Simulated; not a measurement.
In plane-wave PAW r²SCAN, Nb2O5 in the monoclinic phase (C2/c; Nb on 8f, O on 8f, O on 4e, O on 8f) relaxes to a = 12.794 Å, b = 4.893 Å, c = 5.578 Å, β = 104.6°. O on 4e has 2 nearest neighbours from 1.91 Å (bent). Its formation energy from the elements is -2.86 eV/atom, with no fitted shifts.

The Kohn–Sham gap is 3.05 eV (indirect). Electrons at the band edge weigh 0.60, 2.4, 3.0 mₑ (principal values). The hole mass is 1.9, 4.4, 5.1 mₑ (principal values).

An equation-of-state fit gives a bulk modulus of 111 GPa. Bader charges are Nb +2.88, O -1.24 to -1.08 e.

The first step of the workflow began from a Materials Project structure, measured or hypothetical; the Crystallography Open Database files this formula in space group No. 15, but the cells were not matched. Its standing as an ambient phase is unchecked. The r²SCAN relaxation kept the symmetry of its start; its stability against distortions is not shown here. No spin polarisation was allowed. The references are the lowest solids computed at this level, not always the standard phases (solids in place of the gases). Spin–orbit coupling is left out wherever it is not named.

Potentials: the later of the program's two PAW sets.
